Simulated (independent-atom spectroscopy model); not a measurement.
Electron backscattering and penetration of CuO

Material: CuO, density 6.31 g/cm³ (nominal value). Simulated by single-scattering Monte Carlo in a thick homogeneous target (6000 tracks per energy, so values carry statistical noise): Dirac partial-wave elastic cross sections of free atoms and continuous slowing down by the Joy-Luo formula, without straggling or secondary electrons. Tracks are followed down to 3 % of the beam energy or 100 eV, whichever is larger.

Input settings:

```yaml
task: "sem"
elements: ["Cu", "O"]
counts: [1, 1]
density: 6.31   # g/cm^3
beam_energy: [20, 25, 30]   # keV
tilt: 0   # deg
```

Beam tilt 0° from the normal.

```
beam (keV)  backscatter coefficient  mean exit energy / beam energy  depth holding 99 % of tracks (nm)  median deposition depth (nm)  radius holding 90 % of exits (nm)
        20                     0.25                            0.67                               1400                           470                                830
        25                     0.25                            0.66                               2100                           680                               1200
        30                     0.25                            0.67                               2800                           950                               1600
```

Run: 1.7 s of CPU time on 1 thread of Intel(R) Xeon(R) Processor @ 2.60GHz (shared host), peak memory 0.87 GiB.
